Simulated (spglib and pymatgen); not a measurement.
TiS₃ in P2₁/m

Space group P2₁/m (No. 11); a = 5.0332 Å, b = 3.4165 Å, c = 8.9732 Å, α = γ = 90.00°, β = 96.83°

```csv
atom,site,symmetry,x,y,z
Ti,2e,m,0.7187,0.2500,0.3506
S,2e,m,0.1170,0.2500,0.8190
S,2e,m,0.2395,0.2500,0.4512
S,2e,m,0.4808,0.7500,0.1825
```

Problem. Do the factor-group analysis of the Γ-point phonons.

Solution. Point group 2/m, 8 atoms in the primitive cell, 24 modes. Γ = 8Ag + 4Bg + 4Au + 8Bu. Acoustic: Au + 2Bu. IR active: 3Au + 6Bu. Raman active: 8Ag + 4Bg. Silent: none. (Labels as in phonopy's character tables, standard setting.)

Coordinates from mp-9920 of the Materials Project (computed, not measured). By spglib and pymatgen, symprec 0.01 Å.
